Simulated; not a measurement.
Mg₂BeN₂:
Space group I4/mmm (No. 139); a = b = 3.112 Å, c = 10.981 Å, α = β = γ = 90.00°

```tsv
atom	site	symmetry	x	y	z
Mg	4e	4mm	0.0000	0.0000	0.3359
Be	2a	4/mmm	0.0000	0.0000	0.0000
N	4e	4mm	0.0000	0.0000	0.1395
```
(The calculation used a cell of 5 atoms; values per cell refer to that cell.)

Relaxed at zero pressure with the unnamed program at the PBEsol level (PAW).

Question: The volume is lowered by 9 % and shape and atoms relax at that volume. What pressure results, and how do the axes share the change?

Answer: 13.8 GPa; a -3.4 %, b -3.4 %, c -2.5 %; the energy rises by 38 meV/atom.

Question: The gap sampled on the k-mesh is 0.95 eV before. And after?

Answer: 1.23 eV.

Question: Give the new structure.

Answer: 
Space group I4/mmm (No. 139); a = b = 3.006 Å, c = 10.710 Å, α = β = γ = 90.00°

| atom | site | symmetry | x | y | z |
|---|---|---|---|---|---|
| Mg | 4e | 4mm | 0.0000 | 0.0000 | 0.3375 |
| Be | 2a | 4/mmm | 0.0000 | 0.0000 | 0.0000 |
| N | 4e | 4mm | 0.0000 | 0.0000 | 0.1404 |

The phase is kept; no other phase was compared at this pressure.

The start of the workflow was typed in or built on a structure type; neither database checked (COD, Materials Project) lists it. Its standing as an ambient phase is unchecked. Symmetry was held in the PBEsol relaxation; its stability against distortions is not shown here.

Potentials: the earlier of the program's two PAW sets. The files were generated under PBE; for other functionals the program regenerates the frozen cores, and for LDA and PBEsol the local potential too.
